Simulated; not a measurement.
Input and command of a plane-wave DFT calculation:

```yaml
crystal:
  lattice:
    - [0.0, 6.353367686, 5.622298]
    - [-5.5021778157, -3.176683843, 5.622298]
    - [5.5021778157, -3.176683843, 5.622298]
  atoms:
    - { symbol: Ca, position: [0.5, 0.8333333333, 0.1666666667] }
    - { symbol: Ca, position: [0.8333333333, 0.8333333333, 0.8333333333] }
    - { symbol: Ca, position: [0.5, 0.5, 0.5] }
    - { symbol: Ca, position: [0.5, 0.1666666667, 0.8333333333] }
    - { symbol: Ca, position: [0.8333333333, 0.5, 0.1666666667] }
    - { symbol: Ca, position: [0.1666666667, 0.8333333333, 0.5] }
    - { symbol: Ca, position: [0.1666666667, 0.5, 0.8333333333] }
    - { symbol: Ca, position: [0.8333333333, 0.1666666667, 0.5] }
    - { symbol: Ca, position: [0.1666666667, 0.1666666667, 0.1666666667] }
    - { symbol: Mg, position: [0.1111111111, 0.4444444444, 0.4444444444] }
    - { symbol: Mg, position: [0.4444444444, 0.4444444444, 0.1111111111] }
    - { symbol: Mg, position: [0.1111111111, 0.1111111111, 0.7777777778] }
    - { symbol: Mg, position: [0.1111111111, 0.7777777778, 0.1111111111] }
    - { symbol: Mg, position: [0.4444444444, 0.1111111111, 0.4444444444] }
    - { symbol: Mg, position: [0.7777777778, 0.4444444444, 0.7777777778] }
    - { symbol: Mg, position: [0.7777777778, 0.1111111111, 0.1111111111] }
    - { symbol: Mg, position: [0.4444444444, 0.7777777778, 0.7777777778] }
    - { symbol: Mg, position: [0.7777777778, 0.7777777778, 0.4444444444] }
basis:
  ecutwfc: 420
kpoints:
  mp_grid: { grid: [2, 2, 2], shift: [0.5, 0.5, 0.5] }
hamiltonian:
  xc: pbe
scf:
  occupations: { method: fermi_dirac, width: 0.2241 }
output:
  forces: true
  stress: true
  eigenvalues: true
```

```bash
dft run input.yaml --threads 4 --pin off --max-ram 5120MiB --backend cpu --events-out ev --progress --plain --runs-dir out
```

Processor: Arm Neoverse V1, 4 threads, on a host shared with other jobs.

Q: How long does it run, and how much memory does it take?

A: About 5.2 s on 4 threads of Arm Neoverse V1, on a shared host, peak memory 0.93 GiB. It solves 117 bands at 2 k points (the mesh reduced by the symmetry that the task leaves, which can be less than the crystal's) with about 11503 plane waves, in 7 SCF iterations.
